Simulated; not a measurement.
MoC:
```
MoC
1.0
    4.17147     0.00000     0.00000
    0.00000     4.17147     0.00000
    0.00000     0.00000     4.17147
Mo C
3 3
Direct
  0.00000   0.50000   0.50000
  0.50000   0.00000   0.50000
  0.50000   0.50000   0.00000
  0.50000   0.00000   0.00000
  0.00000   0.50000   0.00000
  0.00000   0.00000   0.50000
```

Relaxed with PBEsol. Special points in fractions of this cell's reciprocal vectors: Γ (0.000, 0.000, 0.000); X (0.000, 0.500, 0.000); M (0.500, 0.500, 0.000); R (0.500, 0.500, 0.500).

**Question.** List the band energies nearest the Fermi level at these points for DFT-PBEsol with PAW potentials.

**Answer.** In eV from the Fermi level; about four levels below and three above (degenerate sets whole), none deeper than 8.9 eV; points with the same levels are listed once.

| k | below | above |
|---|---|---|
| Γ | -3.05 -3.05 -3.05 -2.43 -2.43 -2.43 | 0.24 0.24 0.24 |
| X | -1.13 -1.13 -0.68 -0.33 | 0.40 0.40 0.94 |
| M | -1.83 -1.66 -0.76 -0.76 | 1.20 1.38 2.06 |
| R | -1.39 -1.39 -1.39 -0.42 -0.42 | 1.21 2.66 2.66 2.66 |

Space group Pm-3m. The start of the workflow was typed in or built on a structure type; neither database checked (COD, Materials Project) lists it. Whether it is the stable phase at ambient conditions was not checked. The cell was relaxed with PBEsol under the symmetry of its start; phonons show weakly imaginary modes. No spin polarisation was allowed. Its formation energy is positive at this level, so the cell may be metastable or incomplete. Spin–orbit coupling is left out wherever it is not named.

Potentials: the earlier of the program's two PAW sets. The files were generated under PBE; for other functionals the program regenerates the frozen cores, and for LDA and PBEsol the local potential too.
